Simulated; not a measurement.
Each is relaxed and computed with DFT-PBE with PAW potentials. Which is the only metal?
A) SnC, zinc blende
B) SiCO4, I-4 (Si on 2a, C on 2c, O on 8g)
C) AlN, rock salt
D) AlMo2C, P6_3/mmc (Al on 2d, Mo on 4f, C on 2a)

D, AlMo2C, P6_3/mmc (Al on 2d, Mo on 4f, C on 2a). AlMo2C: metal; SiCO4: gap 6.89 eV (indirect); SnC: gap 0.62 eV (direct); AlN: gap 4.44 eV (indirect). Typed or built starts, not in the databases checked: AlMo2C, P6_3/mmc (Al on 2d, Mo on 4f, C on 2a); SiCO4, I-4 (Si on 2a, C on 2c, O on 8g); SnC, zinc blende. Not the usual ambient phase: AlN, rock salt. All cells were relaxed under the symmetry of their starts (and spin orders); stability against distortions was not tested throughout. Rows with no word on spin ran without spin polarisation. Scalar-relativistic: spin–orbit coupling is off unless named, which matters more the heavier the elements.

Potentials: the earlier of the program's two PAW sets.
